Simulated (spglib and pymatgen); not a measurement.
Consider the following.

```
ZrO2
1.0
    5.09813     0.00000     0.00000
    0.00000    10.09309     0.00000
    0.00000     0.00000     5.27144
Zr O
8 16
Cartesian
  3.83915   3.88029   5.09168
  1.25898   6.21280   0.17976
  3.80805   6.21280   2.45596
  1.29008   3.88029   2.81548
  1.29008   1.16626   0.17976
  3.80805   8.92683   5.09168
  1.25898   8.92683   2.81548
  3.83915   1.16626   2.45596
  3.20066   2.92619   3.29618
  1.89747   7.16690   1.97526
  4.44654   7.16690   0.66046
  0.65159   2.92619   4.61098
  0.65159   2.12036   1.97526
  4.44654   7.97273   3.29618
  1.89747   7.97273   4.61098
  3.20066   2.12036   0.66046
  5.08518   4.82036   1.37706
  0.01295   5.27273   3.89438
  2.56201   5.27273   4.01278
  2.53612   4.82036   1.25866
  2.53612   0.22619   3.89438
  2.56201   9.86690   1.37706
  0.01295   9.86690   1.25866
  5.08518   0.22619   4.01278
```

Question: Reduce this cell to its standard setting and name the space group.

Answer: Orthorhombic, point group mmm, Pearson symbol oP24; the primitive cell holds 24 atoms. Sites, in one of the equivalent choices of origin:

Space group Pbca (No. 61); a = 5.0981 Å, b = 10.0931 Å, c = 5.2714 Å, α = β = γ = 90.00°

```tsv
atom	site	symmetry	x	y	z
Zr	8c	1	0.2530	0.1156	0.0341
O	8c	1	0.1278	0.2101	0.3747
O	8c	1	0.4975	0.4776	0.2388
```

The structure is the DFT-relaxed one (GGA, GGA+U or r2SCAN) of Materials Project entry mp-1190186. (spglib and pymatgen; tolerance 0.01 Å.)
